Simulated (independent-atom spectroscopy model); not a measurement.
Ion backscattering of EuIn₄

Material: EuIn₄, density 7.44 g/cm³ (from a cell in the Crystallography Open Database). Calculated for a thin film: kinematic factor at the mean atomic weight, Rutherford cross section in the laboratory frame with L'Ecuyer screening, area = atoms × cross section. Energy loss, isotope splitting and nuclear resonances are left out, resolution is ideal, and atoms about as light as the ion give no peak.

Conditions: 3 MeV ⁷Li ions, scattering angle 160°.

```csv
energy (keV),assignment,relative intensity,kinematic factor,cross section (b/sr)
2366,In,100.0,0.7887,3.25
2508,Eu,41.3,0.8359,5.38
```

Question: How do the shares of the listed intensity compare with the atomic fractions?

Answer: In: 70.8 % of the intensity, 80.0 % of the atoms; Eu: 29.2 % of the intensity, 20.0 % of the atoms. The Rutherford cross section grows roughly as Z².
